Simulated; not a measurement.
YN:
```yaml
crystal:
  lattice:
    - [0.00000, 2.45298, 2.45298]
    - [2.45298, 0.00000, 2.45298]
    - [2.45298, 2.45298, 0.00000]
  atoms:
    - { symbol: N, position: [0.00000, 0.00000, 0.00000] }
    - { symbol: Y, position: [0.50000, 0.50000, 0.50000] }
```

Relaxed with PBE. Special points in fractions of this cell's reciprocal vectors: Γ (0.000, 0.000, 0.000); X (0.500, 0.000, 0.500); U (0.625, 0.250, 0.625); K (0.375, 0.375, 0.750); L (0.500, 0.500, 0.500); W (0.500, 0.250, 0.750).

### Question
List the band energies nearest the valence-band maximum at these points for plane-wave PAW PBE.

### Answer
In eV from the valence-band maximum; about four levels below and three above (degenerate sets whole), none deeper than 8.9 eV; points with the same levels are listed once.

```csv
k,below,above
Γ,0.00 0.00 0.00,3.13 3.13 3.13
X,-1.52 -0.40 -0.40,0.21 6.79 7.12
U,-2.18 -1.60 -1.30,2.45 6.21 6.98
L,-4.03 -2.22 -2.22,5.64 6.31 6.31
W,-2.13 -1.55 -1.55,3.98 3.98 7.21
```

Space group Fm-3m (rock salt). Symmetry was held in the PBE relaxation. No spin polarisation was allowed. Spin–orbit coupling is left out wherever it is not named.

Potentials: the later of the program's two PAW sets.
